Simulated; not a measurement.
**What moves the field gradients of Ba2SrP2O8?**

Cell of run 1: a Materials Project structure (computed, not necessarily an observed phase), atoms as given.

Space group R-3m:H (No. 166); a = 5.6131, c = 21.0824 Å, γ = 120.00°.

```csv
site,Wyckoff,site symmetry,x,y,z
Ba,6c,3m,0.0000,0.0000,0.2086
Sr,3a,-3m,0.0000,0.0000,0.0000
P,6c,3m,0.0000,0.0000,0.4039
O6,18h,.m,0.3037,0.1518,0.4288
O12,6c,3m,0.0000,0.0000,0.3307
```

One atom of each set is listed; the run and its k-mesh use a cell of 13 atoms with edges of 7.74, 7.74, 7.74 Å.

All runs are DFT with the program (plane waves and PAW, scalar-relativistic unless spin–orbit coupling is named, Γ-centred meshes, Fermi–Dirac smearing where given) in this cell.

Run 1: PBE, gradients read without the response of the cores, atoms as given; 420 eV, 5×5×5 k-points, smearing 0.02 eV.
Run 2: r2SCAN, gradients read without the response of the cores, atoms as given; 500 eV, 5×5×5 k-points, smearing 0.02 eV.
Run 3: LDA, gradients read without the response of the cores, atoms as given; 420 eV, 5×5×5 k-points, smearing 0.02 eV; the PAW files are those made for PBE.

Task: What does each run give, and what moves the gradients most?

Result: 

```
run   Ba V_zz (η)   Sr V_zz (η)    P V_zz (η)  O6 V_zz (η)  O12 V_zz (η)
  1  -4.00 (0.00)  -7.20 (0.00)  -0.92 (0.00)  8.26 (0.20)   8.46 (0.00)
  2  -4.23 (0.00)  -7.63 (0.00)  -0.95 (0.00)  8.55 (0.18)   8.55 (0.00)
  3  -4.12 (0.00)  -7.21 (0.00)  -0.92 (0.00)  7.94 (0.20)   8.04 (0.00)
```

V_zz in 10²¹ V/m². Against run 1, the gradient tensors on these sites move by at most 0.44 in run 2 (Sr), 0.43 in run 3 (O12).

Without spin–orbit coupling (the program notes it for Ba and Sr) the gradients can shift by some per cent, and by up to a factor of two, as the program warns. In runs 2, 3 the atoms aren't at the calculated equilibrium (largest force 0.49, 0.28 eV/Å). The cell isn't the equilibrium one in run 3 (calculated pressure -8 GPa), and the entry's cell may itself be off.

Run times: 3 timed runs behind this (inputs of 13 atoms) took 9.7 to 25 s of wall time each, on one thread of AMD EPYC 9R14 (Zen 4). Launch command: `dft run input.yaml --threads 1 --pin off --max-ram 3072MiB --backend cpu --events-out ev --progress --plain --runs-dir out`. The hosts were shared, so the times are rough. The program was a development build.
